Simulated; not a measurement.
Method: PBEsol, scalar-relativistic; no spin polarisation; PAW, 600 eV, 8×8×8 k-mesh, Gaussian smearing of 0.05 eV; PAW files: the program's generated set soft_2.

A crystal of composition XAg3, relaxed at this level of theory, gives this pattern between 10° and 80°.

Cu Kα1 powder pattern (kinematic, no thermal factors).
| 2θ (°) | relative intensity |
| --- | --- |
| 19.37 | 10 |
| 27.52 | 9 |
| 33.88 | 100 |
| 39.32 | 50 |
| 44.19 | 6 |
| 48.66 | 4 |
| 56.82 | 33 |
| 60.61 | 3 |
| 64.27 | 2 |
| 67.82 | 39 |
| 71.28 | 11 |
| 74.67 | 1 |
| 78.01 | 3 |

Q: Which lattice and cell does the pattern come from?

A: Cubic, space group Pm-3m (No. 221), a = 4.579 Å, b = 4.579 Å, c = 4.579 Å, α = 90.00°, β = 90.00°, γ = 90.00°. The line positions fix the lattice at most, not the space group, and lines under 1 % of the strongest aren't listed; this is the group of the computed cell.

A compound XAg3 has these computed properties.

```yaml
Band_gap: zero (metallic)
Density_of_states_at_the_Fermi_level: 0.58 states/(eV·atom)
f_electrons_orthogonalised_atomic_orbitals: X 0.49
Formation_energy_from_the_elements_0_K_uncorrected: 0.07 eV/atom (unstable against the elements)
Bulk_modulus_Birch–Murnaghan: 60 GPa
Pressure_derivative_B0′: 4.9
```

Sites: X on 1a, Ag on 3c.

Q: Which element is X?
A. Ac
B. Pa
C. Ra
D. Fr

A: A. X is Ac, so the compound is AcAg3.

The cell came from substitution into a structure type; no database entry of this phase was matched, which doesn't show that none exists.

Spin–orbit coupling, which matters for such heavy elements, is left out.

Timing: 5 of the runs behind this (PBEsol single point; inputs of 4 atoms) needed 4.8 to 19 s of wall time each (median 5 s), on 4 threads (processor not recorded). The program was a development build.
